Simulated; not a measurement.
Co$_{2}$N (anti-CdI2 type, space group No. 164), DFT-PBEsol with PAW potentials, all energies at zero smearing, with the estimated change up to a 700 eV cutoff added, with one set of potentials and settings (totals compare only within such a set). Cell of 3 atoms (1 N, 2 Co): -10564.128 eV.

```
element                                reference phase  E (eV/atom)
-------  ---------------------------------------------  -----------
N                            Pa-3, 8 atoms in the cell    -378.4910
Co       P6_3/mmc, 2 atoms in the cell, spin-polarised   -5093.0002
```

Formation energy per atom, worked out: (-10564.128 − 1×(-378.4910) − 2×(-5093.0002))/3 = 0.121 eV/atom (12 kJ per mol of atoms), at 0 K, without zero-point energy or fitted corrections.

Space group P-3m1 (anti-CdI2 type). A made-up cell: these elements were put on the sites of a structure type; neither database checked (COD, Materials Project) lists it. COD files the formula under space group No. 58. Whether it is the stable phase at ambient conditions was not checked. Symmetry was held in the PBEsol relaxation; whether a distortion lowers the energy is not shown. The workflow began spin-polarised and lost its moments. The references are the lowest solids computed at this level, not always the standard phases (solids in place of the gases).

Potentials: the earlier of the program's two PAW sets. The files were generated under PBE; for other functionals the program regenerates the frozen cores, and for LDA and PBEsol the local potential too.
